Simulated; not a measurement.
TaS$_{2}$ (CdI2 type, P-3m1) under volume change, DFT-PBE+D3(BJ) with PAW potentials, shape and atoms relaxed at each volume.

```tsv
V (Å³/atom)	E − E(relaxed) (meV/atom)	P (GPa)
16.822	28.6	6.32
17.376	11.5	3.67
17.931	2.6	1.52
18.486	0.0	0.00
19.040	2.1	-1.16
19.595	7.5	-1.96
20.149	15.1	-2.40
```

Q: What does a third-order Birch–Murnaghan fit give for V₀, B₀ and B′?

A: V₀ = 18.48 Å³/atom, B₀ = 44.0 GPa, B′ = 9.6.

This is a known high-temperature phase of the composition, computed here at zero pressure and temperature. The PBE+D3(BJ) relaxation kept the symmetry of its start; whether a distortion lowers the energy is not shown. No spin polarisation was allowed. Spin–orbit coupling is left out wherever it is not named.

Potentials: the earlier of the program's two PAW sets.
